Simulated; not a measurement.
# Rb3In under strains and displacements

Computed with DFT PBE, scalar-relativistic, plane waves, PAW.

Cutoff 420 eV; k points 8×8×8 on the computed 4-atom cell (Γ-centred); Gaussian smearing, width 0.10 eV; no spin polarisation.

Reference cell:

```xyz
4
Lattice="0.0000 4.8545 4.8545 4.8545 0.0000 4.8545 4.8545 4.8545 0.0000" Properties=species:S:1:pos:R:3 pbc="T T T"
Rb    2.4273    2.4273    2.4273
Rb    7.2818    7.2818    7.2818
Rb    4.8545    4.8545    4.8545
In    0.0000    0.0000    0.0000
```

Each variant moves atoms of this cell by the vectors given, if any (Å), and then applies a symmetric strain (tensor components, Cartesian axes). The reference cell isn't relaxed at this level. Energies are per atom at zero smearing, counted from the lowest variant. Pressure is positive in compression.

1. strain (xx yy zz yz xz xy, %) 1.92 1.92 1.92 0.00 0.00 0.00
2. strain (xx yy zz yz xz xy, %) -0.60 -3.60 -0.60 0.00 0.00 0.00
3. strain (xx yy zz yz xz xy, %) 3.41 3.41 3.41 0.00 0.00 0.00
4. strain (xx yy zz yz xz xy, %) 4.95 4.95 4.95 0.00 0.00 0.00
5. strain (xx yy zz yz xz xy, %) 0.15 0.15 0.15 0.00 0.00 0.00

| variant | ΔE (meV/atom) | P (GPa) | space group |
| --- | --- | --- | --- |
| 1 | 0.0 | -0.14 | Fm-3m |
| 2 | 5.2 | 0.41 | I4/mmm |
| 3 | 3.5 | -0.30 | Fm-3m |
| 4 | 10.1 | -0.44 | Fm-3m |
| 5 | 0.0 | 0.11 | Fm-3m |

Run times: 5 timed runs behind this (PBE single point; inputs of 4 atoms) took 16 to 31 s of wall time each (median 21 s), on one thread (processor not recorded). Launch command: `dft run input.yaml --threads 1 --pin off --max-ram 1331MiB --backend cpu --events-out ev --progress --plain --runs-dir out`. The program was a development build.
